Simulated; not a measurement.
**Notes on KAuO3**

```
K Au O
1.0
     3.95889    0.00000    0.00000
     0.00000    3.95889    0.00000
     0.00000    0.00000    3.95889
K Au O
1 1 3
Cartesian
  0.0000 0.0000 0.0000
  1.9794 1.9794 1.9794
  1.9794 1.9794 0.0000
  0.0000 1.9794 1.9794
  1.9794 0.0000 1.9794
```

Level: PBE, no spin polarisation; 420 eV; 9×9×9 Γ-centred mesh; fermi-dirac occupations (width 0.1 eV); the program, fixed geometry.

**Question.** Describe some of the short contacts.

**Answer.** Au–O at 1.98 Å: least valence density 0.91 e/Å³ and ELF 0.26 there. K–O at 2.80 Å: least valence density 0.10 e/Å³ and ELF 0.03 there. Both are smooth PAW fields, read partly inside the augmentation spheres.

**Question.** What does the stress say?

**Answer.** The pressure is 15.9 GPa (compression positive), so with the atoms held at these fractions the cell would first expand.

**Question.** Which element gives electrons and which takes them?

**Answer.** Bader charges in e: K +0.83, Au +1.68, O -0.84. In the mean Au gives up most and O takes most.

**Question.** What happens at the Fermi level?

**Answer.** It is a metal, with about 6.3 states/eV a cell as the mean within 0.25 eV of the Fermi level, mostly O p (76 %) and Au d (21 %).

**Question.** Are the atoms at rest?

**Answer.** The forces vanish by the symmetry of the sites.

Origin: a known structure type with other elements, at an estimated volume, so it need not be a known compound. Caveats: many states at the Fermi level without spin polarisation, so a magnetic state may lie lower; atoms or cell far from equilibrium.

Timing: the run behind this (5 atoms in its input) took 55 s (wall time) on one thread of Intel Xeon Platinum 8259CL (Skylake/Cascade Lake). Launch command: `dft run input.yaml --threads 1 --pin off --max-ram 2560MiB --backend cpu --events-out ev --progress --plain --runs-dir out`. The host was shared with other jobs. The program was a development build.
